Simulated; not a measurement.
Relaxed candidate structures of C:

A. P-3m1 (No. 164), hP4; a = 2.455 Å, b = 2.455 Å, c = 24.125 Å, α = 90.00°, β = 90.00°, γ = 120.00°; C 2c (0.000, 0.000, 0.430); C 2d (0.333, 0.667, 0.430)

B. R-3m, hexagonal axes (No. 166), hR2; a = 2.4553 Å, b = 2.4553 Å, c = 10.0477 Å, α = 90.00°, β = 90.00°, γ = 120.00°; C 6c (0.000, 0.000, 0.167)

C. P6/mmm (No. 191), hP2; a = 2.455 Å, b = 2.455 Å, c = 19.997 Å, α = 90.00°, β = 90.00°, γ = 120.00°; C 2c (0.333, 0.667, 0.000)

### Question
Order them by energy per atom (lowest first) at the level r2SCAN+rVV10 (plane waves to 500 eV, PAW, scalar-relativistic).

### Answer
B (reference), A (+0.03 eV/atom), C (+0.06 eV/atom)

Each run could gain symmetry but not lose that of its start, so entries can be saddle points. A is an AB-stacked graphene bilayer and C a single graphene sheet, both with vacuum between the periodic images; B is rhombohedral (ABC-stacked) graphite, made here by restacking graphite. Static energies at zero pressure. No spin polarisation in the result.
